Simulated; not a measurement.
NiN2:
```
CELL_PARAMETERS angstrom
      4.42382     0.00000     0.00000
      0.00000     4.42382     0.00000
      0.00000     0.00000     2.53174
ATOMIC_POSITIONS crystal
  Ni 0.50000 0.50000 0.00000
  Ni 0.00000 0.00000 0.00000
  N  0.90459 0.40459 0.50000
  N  0.09541 0.59541 0.50000
  N  0.59541 0.90459 0.50000
  N  0.40459 0.09541 0.50000
```

Relaxed with PBEsol. Special points in fractions of this cell's reciprocal vectors: Γ (0.000, 0.000, 0.000); X (0.000, 0.500, 0.000); M (0.500, 0.500, 0.000); Z (0.000, 0.000, 0.500); R (0.000, 0.500, 0.500); A (0.500, 0.500, 0.500).

Problem. List the band energies nearest the Fermi level at these points for plane-wave PAW PBEsol.

Solution. In eV from the Fermi level; about four levels below and three above (degenerate sets whole), none deeper than 8.9 eV; … stands for higher levels left out; points with the same levels are listed once.

```
k                    below                above
-  -----------------------  -------------------
Γ  -1.02 -0.86 -0.86 -0.86  0.19 4.18 4.50 4.50
X  -1.02 -1.02 -0.49 -0.49  1.02 1.02 4.05 4.05
M  -0.21 -0.21 -0.16 -0.16  0.37 0.37 3.54 3.54
Z  -0.23 -0.21 -0.14 -0.14          3.32 7.63 …
R  -0.41 -0.41 -0.32 -0.32  0.77 0.77 2.64 2.64
A  -1.53 -1.53 -0.62 -0.62  0.14 0.14 1.14 1.14
```

Space group P4/mbm. The start of the workflow was typed in or built on a structure type; neither database checked (COD, Materials Project) lists it. Whether it is the stable phase at ambient conditions was not checked. The cell was relaxed with PBEsol under the symmetry of its start. At this level the phase is dynamically unstable (imaginary phonons). The workflow began spin-polarised and lost its moments. The volume moved by 24 % from the start of the relaxation. Its formation energy is positive at this level, so the cell may be metastable or incomplete.

Potentials: the earlier of the program's two PAW sets. The files were generated under PBE; for other functionals the program regenerates the frozen cores, and for LDA and PBEsol the local potential too.
